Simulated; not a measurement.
Candidates compared on computed values. When a metal or semiconductor film converts to its oxide, the product takes more or less room than the layer it consumed. Under 1 the scale is porous; far over 2 it tends to buckle or spall.

α-quartz SiO2 serves as the reference. A film 10 nm thick converts fully, free to grow only along its normal.

Where the numbers come from (unnamed code with an older set of its potentials): volume per atom: r²SCAN, relaxed cell; the element's atomic volume: r²SCAN, the element in its room-temperature structure; ΔH_f: r²SCAN, 0 K, against the elements in the same set-up, no fitted corrections.

Spin–orbit coupling is left out unless named. ΔH_f counts from the lowest computed solid of each element, oxygen or nitrogen as a molecular crystal: Al (Fm-3m), Ga (Cmce), Hf (P6_3/mmc), La (P6_3/mmc), Mg (P6_3/mmc), O (C2/m, antiferromagnetic), Si (Fd-3m), Zr (P6_3/mmc).

| crystal | V (Å³/atom) | atoms per host atom | V of the element (Å³/atom) | ΔH_f (eV/atom) |
|---|---|---|---|---|
| β-Ga2O3 | 10.50 | 2.500 | 19.23 | −2.060 |
| monoclinic HfO2 | 11.54 | 3.000 | 22.35 | −3.769 |
| MgO (rock salt) | 9.31 | 2.000 | 22.58 | −2.943 |
| La2O3 (P-3m1) | 16.43 | 2.500 | 37.22 | −3.655 |
| α-quartz SiO2, reference | 12.62 | 3.000 | 20.17 | −2.991 |
| sapphire (α-Al2O3) | 8.49 | 2.500 | 15.89 | −3.283 |
| monoclinic ZrO2 | 11.80 | 3.000 | 23.51 | −3.715 |

The figures follow from the printed values by these rules: volume per host atom = V × atoms per host atom; ratio = product volume per host atom/element's volume; thickness = start × ratio.

Problem. Compute product volume per host atom, Pilling–Bedworth ratio and final thickness for monoclinic ZrO2, showing the steps.

Solution. 
product volume per host atom: 11.80 × 3.000 = 35.400 Å³; Pilling–Bedworth ratio: 35.400/23.51 = 1.506; final thickness: 10 × 1.506 = 15.1 nm.

Problem. Put the candidates in order of Pilling–Bedworth ratio, lowest first.

Solution. The same steps for every row:

```tsv
crystal	product volume per host atom (Å³)	Pilling–Bedworth ratio	final thickness (nm)
β-Ga2O3	26.250	1.365	13.7
monoclinic HfO2	34.620	1.549	15.5
MgO (rock salt)	18.620	0.825	8.2
La2O3 (P-3m1)	41.075	1.104	11.0
α-quartz SiO2, reference	37.860	1.877	18.8
sapphire (α-Al2O3)	21.225	1.336	13.4
monoclinic ZrO2	35.400	1.506	15.1
```

Ranking by Pilling–Bedworth ratio, lowest first: MgO (0.825 ± 0.027), La2O3 (1.104 ± 0.037), sapphire (1.336 ± 0.044) ≈ β-Ga2O3 (1.365 ± 0.045), monoclinic ZrO2 (1.506 ± 0.050) ≈ monoclinic HfO2 (1.549 ± 0.051), α-quartz SiO2 (1.877 ± 0.062). The ± follows from allowances picked for this note (volume per atom 1 %, element's atomic volume 1 %, 3 % for the model), carried to first order and added in quadrature; ≈ joins neighbours closer than their two ± added in quadrature.

Problem. How does Pilling–Bedworth ratio vary with the element's atomic volume across these crystals?

Solution. The usual expectation is that Pilling–Bedworth ratio falls with the element's atomic volume (large electropositive atoms shrink sharply as ions, which leaves room for the anions). These rows show no such trend (rank correlation −0.25 over 7 rows).

Under 1: MgO. From 1 to 2: β-Ga2O3, monoclinic HfO2, La2O3, α-quartz SiO2, sapphire, monoclinic ZrO2. Over 2: none.

Grown layers are often amorphous and less dense than these crystals (thermal SiO2 exceeds the quartz figure). Phases over 50 meV/atom above the lowest one at hand were not drawn (by r²SCAN where it compared them, else by the largest value; a layered or molecular lowest phase counts only with a dispersion term); other phases could lie lower still. Rows are perfect crystals in the structures named, stable or not; films, defects and interfaces will differ. The rows are a sample and no shortlist: familiar crystals first, some related and some not, whatever their agreement with measurement; tables with many equal figures were not kept. Limits of the draw: ΔH_f under −0.1 eV/atom, no layered crystals; for ΔH_f, runs without a dispersion term, no Mn, and elements whose lowest cell is their usual one. As a rule kept out of such tables: 4f compounds, open-shell compounds run without a Hubbard term, cells found unstable in the tests at hand, cells close to a higher symmetry, and runs set to a pressure or over 12 % in volume from the crystal's fullest run.
